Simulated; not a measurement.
A starting guess for NaCl:

```
CELL_PARAMETERS angstrom
      0.00000     2.81966     2.81966
      2.81966     0.00000     2.81966
      2.81966     2.81966     0.00000
ATOMIC_POSITIONS crystal
  Cl 0.00000 0.00000 0.00000
  Na 0.50000 0.50000 0.50000
```

Q: What pressure does plane-wave PAW PBEsol find here?

A: -0.5 GPa.

Q: Cell and atoms are relaxed under the start's symmetry. What changes?

A: The volume shrinks by 2.0 % and the energy changes by -1 meV/atom; space group Fm-3m. Structure at the end of this first relaxation, on a 7×7×7 k-mesh:
```
CELL_PARAMETERS angstrom
      0.00000     2.80075     2.80075
      2.80075     0.00000     2.80075
      2.80075     2.80075     0.00000
ATOMIC_POSITIONS crystal
  Cl 0.00000 0.00000 0.00000
  Na 0.50000 0.50000 0.50000
```

The cell was relaxed with PBEsol under the symmetry of its start.

Potentials: the later of the program's two PAW sets.
